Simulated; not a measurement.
**Ra₂PCl (space group R-3m, from a cell of Ba2PCl)**

The computed numbers are results of PBEsol, scalar-relativistic (no spin polarisation) in a plane-wave PAW code at 600 eV, Γ-centred 6×6×6 mesh; PAW files: the program's generated set soft_2.

```xyz
4
Lattice="2.3657 1.3658 7.6906 -2.3657 1.3658 7.6906 0.0000 -2.7316 7.6906" Properties=species:S:1:pos:R:3 pbc="T T T"
Ra    0.0000    0.0000    5.5782
Ra    0.0000    0.0000   17.4937
P     0.0000    0.0000   11.5360
Cl    0.0000    0.0000    0.0000
```

This is a trial structure made by placing the elements on a prototype's sites, so it needn't be the stable form.

Masses typed (u): Ra 226.0.

Task: What is the high-frequency dielectric tensor ε∞ (density-functional perturbation theory, local fields included)?

Result: 
```
6.21 0.00 0.00
0.00 6.21 0.00
0.00 0.00 5.03
```

Task: What is the static dielectric tensor, the lattice's part included?

Result: 
```
19.68  0.00  0.00
 0.00 19.68  0.00
 0.00  0.00 12.66
```

Task: Where do the optical modes lie for q → 0 along (0.00, 1.00, 0.00), with the long-range field?

Result: 54 (×2), 81, 92, 99, 103, 169, 211, 235 cm⁻¹.

The principal values of ε∞, 5.03, 6.21, give refractive indices of 2.24, 2.49 below the gap, so the crystal is birefringent.

Semilocal functionals make the gap too small and so ε∞ somewhat too large. No spin–orbit coupling, a notable omission for heavy elements. The program warned that the mesh may be too coarse for the response to a field.

Cost: the PBEsol phonon run behind this needed 14 min of wall time on 4 threads (processor not recorded). The program was a development build.
